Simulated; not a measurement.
InP:
Space group P6₃mc (No. 186); a = b = 4.1526 Å, c = 13.5970 Å, α = β = 90.00°, γ = 120.00°

| atom | site | symmetry | x | y | z |
|---|---|---|---|---|---|
| In | 2b | 3m. | 0.6667 | 0.3333 | 0.0000 |
| P | 2b | 3m. | 0.6667 | 0.3333 | 0.1877 |
| In | 2a | 3m. | 0.0000 | 0.0000 | 0.2501 |
| P | 2a | 3m. | 0.0000 | 0.0000 | 0.4372 |

Relaxed at zero pressure with PBEsol (plane waves, PAW).

Task: The volume is raised by 9 % and shape and atoms relax at that volume. What pressure results, and how do the axes share the change?

Result: -4.7 GPa; a 3.0 %, b 3.0 %, c 2.8 %; the energy rises by 36 meV/atom.

Task: The gap sampled on the k-mesh is 0.60 eV before. And after?

Result: 0.14 eV.

Task: Give the new structure.

Result: 
Space group P6₃mc (No. 186); a = b = 4.2755 Å, c = 13.9809 Å, α = β = 90.00°, γ = 120.00°

```
atom  site  symmetry       x       y       z
----  ----  --------  ------  ------  ------
In      2b       3m.  0.3333  0.6667  0.4998
P       2b       3m.  0.6667  0.3333  0.1879
In      2a       3m.  0.0000  0.0000  0.2500
P       2a       3m.  0.0000  0.0000  0.4373
```

The phase is kept; no other phase was compared at this pressure.

Space group P6_3mc. The start of the workflow was typed in or built on a structure type; the Crystallography Open Database copy checked does not list it. It is not the phase usual at ambient conditions (space group No. 216). The PBEsol relaxation kept the symmetry of its start; whether a distortion lowers the energy is not shown. Spin–orbit coupling is left out wherever it is not named.

Potentials: the earlier of the program's two PAW sets. The files were generated under PBE; for other functionals the program regenerates the frozen cores, and for LDA and PBEsol the local potential too.
